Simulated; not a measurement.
BeI$_{2}$:
Space group Ibam (No. 72); a = 7.0140 Å, b = 12.6554 Å, c = 6.1283 Å, α = β = γ = 90.00°

```tsv
atom	site	symmetry	x	y	z
Be	4a	222	0.0000	0.0000	0.2500
I	8j	..m	0.1899	0.1051	0.0000
```
(The calculation used a cell of 6 atoms; values per cell refer to that cell.)

Relaxed at zero pressure with plane-wave PAW PBE.

**Question.** The volume is raised by 3 % and shape and atoms relax at that volume. What pressure results, and how do the axes share the change?

**Answer.** 0.0 GPa; a 1.4 %, b 1.3 %, c 0.2 %; the energy rises by 0 meV/atom. Stresses were relaxed only to about 0.05 GPa, more than the pressure itself: the chains move apart and hardly stretch along c, but the exact split between a and b and the small rise of c are not resolved.

**Question.** The gap sampled on the k-mesh is 4.23 eV before. And after?

**Answer.** 4.25 eV.

**Question.** Give the new structure.

**Answer.** 
Space group Ibam (No. 72); a = 7.111 Å, b = 12.826 Å, c = 6.143 Å, α = β = γ = 90.00°

```csv
atom,site,symmetry,x,y,z
Be,4a,222,0.0000,0.0000,0.2500
I,8j,..m,0.1871,0.1036,0.0000
```

The phase is kept; no other phase was compared at this pressure.

The first step of the workflow began from a Materials Project structure, measured or hypothetical; the Crystallography Open Database files this formula in space group No. 72, but the cells were not matched. Whether it is the stable phase at ambient conditions was not checked. The cell was relaxed with PBE under the symmetry of its start; whether a distortion lowers the energy is not shown. The volume lies over 15 % above that of the usual cell of this phase: another minimum, or an error of the functional. A crystal of weakly bound chains computed without a dispersion correction: the cell and the soft elastic constants depend strongly on that. Spin–orbit coupling is left out wherever it is not named.

Potentials: the later of the program's two PAW sets.
